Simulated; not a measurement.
# Sn3Bi (Pm-3m), clamped-ion strain scan

These are results of DFT PBEsol, scalar-relativistic, plane waves, PAW, not measurements. Settings: plane waves to 420 eV, k-mesh 10×10×10 (Γ-centred), Gaussian smearing 0.15 eV. Spin–orbit coupling is left out, which can shift energies with elements as heavy as these. No spin polarisation. Energies are free energies at this smearing, counted from the undisturbed cell; pressure is positive in compression.

The starting cell (relaxed at this level; it needn't be the usual structure):

```yaml
crystal:
  lattice:
    - [4.79475, 0.00000, 0.00000]
    - [0.00000, 4.79475, 0.00000]
    - [0.00000, 0.00000, 4.79475]
  atoms:
    - { symbol: Sn, position: [0.00000, 0.50000, 0.50000] }
    - { symbol: Sn, position: [0.50000, 0.00000, 0.50000] }
    - { symbol: Sn, position: [0.50000, 0.50000, 0.00000] }
    - { symbol: Bi, position: [0.00000, 0.00000, 0.00000] }
```

The cell is strained by ε times the Voigt pattern (1, -1, 0, 0, 0, 0) (xx, yy, zz, yz, xz, xy; engineering shear) with fractional coordinates fixed. The cell is metallic on the mesh throughout.

| ε | ΔE (meV/atom) | stress summed along the pattern (GPa, tension positive) | pressure (GPa) |
| --- | --- | --- | --- |
| -0.1000 | 7.6 | ? | ? |
| -0.0500 | 1.8 | -0.39 | 0.3 |
| 0.0000 | 0.0 | 0.00 | 0.0 |
| 0.0250 | 0.6 | 0.16 | 0.1 |
| 0.0750 | 3.7 | 0.53 | 0.5 |

(1) Give the withheld values.

Results:

(1) stress summed along the pattern (GPa, tension positive) at ε = -0.1000: -0.96; pressure (GPa) at ε = -0.1000: 0.8.

Cost: 5 runs of about 3.6 core-minutes in all, on Arm Neoverse V1 (shared hosts).